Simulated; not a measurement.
CsH$_{3}$O$_{2}$:
```cif
data_H6Cs2O4
_chemical_formula_sum 'Cs2 H6 O4'
_space_group_name_H-M_alt 'Amm2'
_space_group_IT_number 38
_space_group_name_Hall 'A 2 -2'
_cell_length_a 4.24354
_cell_length_b 4.45581
_cell_length_c 8.12384
_cell_angle_alpha 90.000
_cell_angle_beta 90.000
_cell_angle_gamma 90.000
loop_
_atom_site_label
_atom_site_type_symbol
_atom_site_symmetry_multiplicity
_atom_site_Wyckoff_symbol
_atom_site_fract_x
_atom_site_fract_y
_atom_site_fract_z
_atom_site_occupancy
Cs1 Cs 2 a 0.00000 0.00000 0.98130 1
H1 H 2 b 0.50000 0.50000 0.06123 1
H2 H 4 e 0.50000 0.18766 0.26219 1
O1 O 2 b 0.50000 0.50000 0.18050 1
O2 O 2 b 0.50000 0.50000 0.83384 1
```
(The calculation used a cell of 6 atoms; values per cell refer to that cell.)

Relaxed at zero pressure with the unnamed program at the r²SCAN level (PAW).

### Question
The volume is raised by 9 % and shape and atoms relax at that volume. What pressure results, and how do the axes share the change?

### Answer
-1.4 GPa; a 4.1 %, b 2.1 %, c 2.6 %; the energy rises by 6 meV/atom.

### Question
The gap sampled on the k-mesh is 4.99 eV before. And after?

### Answer
4.56 eV.

### Question
Give the new structure.

### Answer

Space group Amm2 (No. 38); a = 4.418 Å, b = 4.548 Å, c = 8.333 Å, α = β = γ = 90.00°

```json
[
 {"atom": "Cs", "site": "2a", "symmetry": "mm2", "x": "0.0000", "y": "0.0000", "z": "0.9666"},
 {"atom": "H", "site": "2b", "symmetry": "mm2", "x": "0.5000", "y": "0.5000", "z": "0.0685"},
 {"atom": "H", "site": "4e", "symmetry": "m..", "x": "0.5000", "y": "0.1823", "z": "0.2638"},
 {"atom": "O", "site": "2b", "symmetry": "mm2", "x": "0.5000", "y": "0.5000", "z": "0.1846"},
 {"atom": "O", "site": "2b", "symmetry": "mm2", "x": "0.5000", "y": "0.5000", "z": "0.8338"}
]
```

The phase is kept; no other phase was compared at this pressure.

The workflow started from a Materials Project entry (that database holds measured and hypothetical structures alike); the Crystallography Open Database copy checked does not list it. COD files the formula under space group No. 141. Whether it is the stable phase at ambient conditions was not checked. The cell was relaxed with r²SCAN under the symmetry of its start; whether a distortion lowers the energy is not shown. Spin–orbit coupling is left out wherever it is not named.

Potentials: the later of the program's two PAW sets.
